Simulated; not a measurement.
BeTe (zinc blende) was relaxed and computed twice (plane waves, PAW), once with LDA and once with PBE.

```csv
,run 1,run 2
cell,"a = 5.5545 Å, b = 5.5545 Å, c = 5.5545 Å, α = 90.00°, β = 90.00°, γ = 90.00°","a = b = c = 5.6638 Å, α = β = γ = 90.00°"
gap (eV),1.79,2.03
ΔH_f (eV/atom),-0.36,-0.36
B₀ by P(V) fit (GPa),63.7,56.4
K_Hill (GPa),63.8,56.5
G_Hill (GPa),43.1,40.5
"highest Γ mode, no LO–TO term (cm⁻¹)",481,454
electron conductivity mass (mₑ),0.34,0.36
Θ_D (K),339,331
```

Question: Which run used which functional?

Answer: Run 1 is LDA, run 2 is PBE.

All cells were relaxed under the symmetry of their starts (and spin orders); stability against distortions was not tested throughout. Scalar-relativistic: spin–orbit coupling is off unless named, which matters more the heavier the elements.

Potentials: the later of the program's two PAW sets.

The program is a plane-wave DFT code.

Formation energies count from the lowest solids of the elements computed at the same level, not from gases.
